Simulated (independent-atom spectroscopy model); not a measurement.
# YbP: photoelectron survey

Material: YbP, density 7.92 g/cm³ (from a cell in the Crystallography Open Database). Simulated without chemical shifts from Dirac-Slater cross sections, dipole angular factors and TPP-2M paths; analyser transmission is flat. The TPP-2M gap parameter is set to 0, which shortens the paths if the solid is an insulator. The tabulated P 2p energy lies about 5 eV above that of elemental phosphorus, near the values of phosphates. At this photon energy non-dipole terms are ignored and TPP-2M is extrapolated. Listed are full shells bound by more than 14 eV, with kinetic energy above 150 eV and area above 1 % of the strongest (a doublet is listed only if both partners pass the cuts on binding and kinetic energy, and then whole if its stronger partner passes 1 %); Auger lines and the 2s levels of N, O and F are left out, and shallow levels are bands in real solids.

Conditions: photon energy 9251.7 eV, 45° between source and analyser.

```
binding energy (eV)  assignment  relative intensity
               24.1    Yb 5p3/2                 3.2
               30.3    Yb 5p1/2                 2.1
               52.0       Yb 5s                 2.4
              182.4    Yb 4d5/2                13.6
              189.3        P 2s                 2.4
              191.2    Yb 4d3/2                10.2
              339.7    Yb 4p3/2                25.6
              388.7    Yb 4p1/2                15.6
              480.5       Yb 4s                14.5
             1528.0    Yb 3d5/2                61.9
             1576.0    Yb 3d3/2                45.7
             1950.0    Yb 3p3/2               100.0
             2145.5        P 1s                30.2
             2173.0    Yb 3p1/2                58.2
             2398.0       Yb 3s                46.8
```

Question: How do the shares of the listed intensity compare with the atomic fractions?

Answer: Yb: 92.5 % of the intensity, 50.0 % of the atoms; P: 7.5 % of the intensity, 50.0 % of the atoms. Subshell cross sections and mean free paths differ from peak to peak.
